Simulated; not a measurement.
Polymorphs of TiS2, each relaxed with PBE (plane waves, PAW):

A: CdI2 type (P-3m1)
a = b = 3.4161 Å, c = 6.5832 Å, α = β = 90.00°, γ = 120.00°

| atom | site | symmetry | x | y | z |
|---|---|---|---|---|---|
| Ti | 1a | -3m. | 0.0000 | 0.0000 | 0.0000 |
| S | 2d | 3m. | 0.6667 | 0.3333 | 0.2154 |

B: Fd-3m
a = b = c = 9.827 Å, α = β = γ = 90.00°

| atom | site | symmetry | x | y | z |
|---|---|---|---|---|---|
| Ti | 16c | .-3m | 0.1250 | 0.1250 | 0.1250 |
| S | 32e | .3m | 0.3726 | 0.3726 | 0.3726 |

Q: Order them by energy per atom at 0 K (lowest first) at the level PBE.

A: A (+0 meV/atom), B (+23 meV/atom)

Not the usual ambient phase: B. Relaxed far from the usual cell of the phase: A. Weakly bound layers, chains or molecules computed without a dispersion correction, so cells and soft constants are ill determined: A. All cells were relaxed under the symmetry of their starts (and spin orders); stability against distortions was not tested throughout. Rows with no word on spin ran without spin polarisation.

Energies hold the estimated change up to a 700 eV cutoff; steps of a few meV lie near the error of the meshes.

Potentials: the later of the program's two PAW sets.
